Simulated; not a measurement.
GaGeTe:
```
CELL_PARAMETERS angstrom
      2.03510     1.17497    12.00013
     -2.03510     1.17497    12.00013
      0.00000    -2.34993    12.00013
ATOMIC_POSITIONS crystal
  Ga 0.25464 0.25464 0.25464
  Ga 0.74536 0.74536 0.74536
  Ge 0.32226 0.32226 0.32226
  Ge 0.67774 0.67774 0.67774
  Te 0.11359 0.11359 0.11359
  Te 0.88641 0.88641 0.88641
```

Relaxed with r²SCAN. Special points in fractions of this cell's reciprocal vectors: Γ (0.000, 0.000, 0.000); T (0.500, 0.500, 0.500); H2 (0.827, 0.173, 0.500); H0 (0.500, -0.173, 0.173); L (0.500, 0.000, 0.000); S0 (0.337, -0.337, 0.000); S2 (0.663, 0.000, 0.337); F (0.500, 0.000, 0.500).

Problem. List the band energies nearest the valence-band maximum at these points for r²SCAN (plane waves, PAW).

Solution. In eV from the valence-band maximum; about four levels below and three above (degenerate sets whole), none deeper than 8.9 eV; points with the same levels are listed once.

```csv
k,below,above
Γ,-1.18 -1.18 -0.97 -0.66 -0.66,0.74 1.63 1.98
T,-1.25 -1.25 -0.64 -0.64 0.00,0.60 1.23 1.97
H2,-2.84 -2.63 -2.43 -2.21,1.78 1.96 2.95
L,-2.80 -2.64 -1.97 -1.80,1.24 1.40 1.56
S0,-2.78 -2.70 -2.42 -2.22,1.77 1.96 3.12
F,-2.62 -2.53 -2.02 -1.59,0.83 1.44 1.53
```

Space group R-3m. The workflow started from a Materials Project entry (that database holds measured and hypothetical structures alike); the Crystallography Open Database copy checked does not list it. Whether it is the stable phase at ambient conditions was not checked. Symmetry was held in the r²SCAN relaxation; whether a distortion lowers the energy is not shown. A crystal of weakly bound layers computed without a dispersion correction: the cell and the soft elastic constants depend strongly on that. Spin–orbit coupling is left out wherever it is not named.

Potentials: the later of the program's two PAW sets.
